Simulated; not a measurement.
HfB2 (P6/mmm), relaxed and computed with several functionals (plane waves, PAW).

```csv
functional,a (Å),c (Å),V (Å³/atom),ΔH_f (eV/atom)
PBEsol,3.127,3.447,9.73,-1.08
LDA,3.103,3.422,9.51,-1.10
r²SCAN,3.136,3.481,9.88,-1.07
PBE,___,___,___,___
```

### Question
Some entries are withheld; supply them.

### Answer

- PBE, a (Å): 3.145
- PBE, c (Å): 3.487
- PBE, V (Å³/atom): 9.96
- PBE, ΔH_f (eV/atom): -1.01

All cells were relaxed under the symmetry of their starts (and spin orders); stability against distortions was not tested throughout. Rows with no word on spin ran without spin polarisation. Scalar-relativistic: spin–orbit coupling is off unless named, which matters more the heavier the elements.

Potentials: the later of the program's two PAW sets.

The program is a plane-wave DFT code.

Formation energies count from the lowest solids of the elements computed at the same level, not from gases.
